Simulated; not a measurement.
Ca₃SnO (anti-perovskite, Pm-3m) at seven volumes, plane-wave PAW PBE, scaled uniformly. One row is withheld.

```csv
V (Å³/atom),P (GPa)
20.686,6.30
21.367,3.86
22.049,1.78
22.731,0.00
23.413,-1.52
24.095,-2.82
24.777,?
```

Fit the shown pressures and predict the withheld one.

P = (3/2)B₀(x^(7/2) − x^(5/2))[1 + (3/4)(B′ − 4)(x − 1)] with x = (V₀/V)^(2/3). Least squares on the six rows gives V₀ = 22.731 Å³/atom, B₀ = 54.7 GPa, B′ = 4.22. At V = 24.777, x = 0.9442 and P = -3.93 GPa. The run itself gave -3.93 GPa.

The workflow started from an entry of the Crystallography Open Database (COD). Its standing as an ambient phase is unchecked. The cell was relaxed with PBE under the symmetry of its start; its stability against distortions is not shown here. Scalar-relativistic: spin–orbit coupling is off unless named, which matters more the heavier the elements.

Potentials: the later of the program's two PAW sets.
